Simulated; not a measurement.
VAs4Ge2:
```yaml
crystal:
  lattice:
    - [3.72048, 0.00000, 0.00000]
    - [-1.86024, 3.22203, 0.00000]
    - [0.00000, 0.00000, 46.00000]
  atoms:
    - { symbol: As, position: [0.33333, 0.66667, 0.39074] }
    - { symbol: Ge, position: [0.66667, 0.33333, 0.41610] }
    - { symbol: As, position: [0.66667, 0.33333, 0.46946] }
    - { symbol: V, position: [0.00000, 0.00000, 0.50000] }
    - { symbol: As, position: [0.66667, 0.33333, 0.53054] }
    - { symbol: Ge, position: [0.66667, 0.33333, 0.58390] }
    - { symbol: As, position: [0.33333, 0.66667, 0.60926] }
```
The run is spin-polarised.
Free-standing layer in the xy plane with vacuum along z and no interaction between images.

Relaxed with PBE.

Task: All from plane-wave PAW PBE, unless another level is named. Give the net moment.

Result: 0.14 μB per atom.

Space group P-6m2 (MA2Z4 (prismatic core, outer Z over the empty site)-type). The layer was typed in or built on a layer type; whether it exists free-standing was not checked. The cell was relaxed with PBE under the symmetry of its start; whether a distortion lowers the energy is not shown. Spin order of the final state: ferromagnetic, chosen from 2 collinear starts compared on coarse meshes (ties went to the first, and starts can fall back to one state), not a proven ground state.

Potentials: the later of the program's two PAW sets.
